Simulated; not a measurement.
BRh:
Space group P6₃/mmc (No. 194); a = 3.334 Å, b = 3.334 Å, c = 4.061 Å, α = 90.00°, β = 90.00°, γ = 120.00°

```
atom  site  symmetry       x       y       z
----  ----  --------  ------  ------  ------
B       2a      -3m.  0.0000  0.0000  0.0000
Rh      2c      -6m2  0.3333  0.6667  0.2500
```

Relaxed with LDA.

**Question.** Decompose the optical modes at the zone centre into irreducible representations, and say which are infrared and Raman allowed.

**Answer.** Point group 6/mmm: Γ_opt = A2u + B1g + B2u + E1u + E2g + E2u. Infrared: A2u, E1u. Raman: E2g.

**Question.** Assign frequencies (DFPT, LDA in a plane-wave PAW code).

**Answer.** E2g 220, B1g 288, A2u 295, E2u 465, E1u 521, B2u 591 cm⁻¹.

Subscripts of B labels follow the axes of the standard setting.

Space group P6_3/mmc (NiAs type). The first step of the workflow began from a Materials Project structure, measured or hypothetical; the Crystallography Open Database copy checked does not list it. Whether it is the stable phase at ambient conditions was not checked. The LDA relaxation kept the symmetry of its start; whether a distortion lowers the energy is not shown. No spin polarisation was allowed. As this level gives no gap, phonon frequencies hold no LO–TO term and depend on the k-mesh and smearing (Fermi–Dirac, 0.1 eV here).

Potentials: the later of the program's two PAW sets.
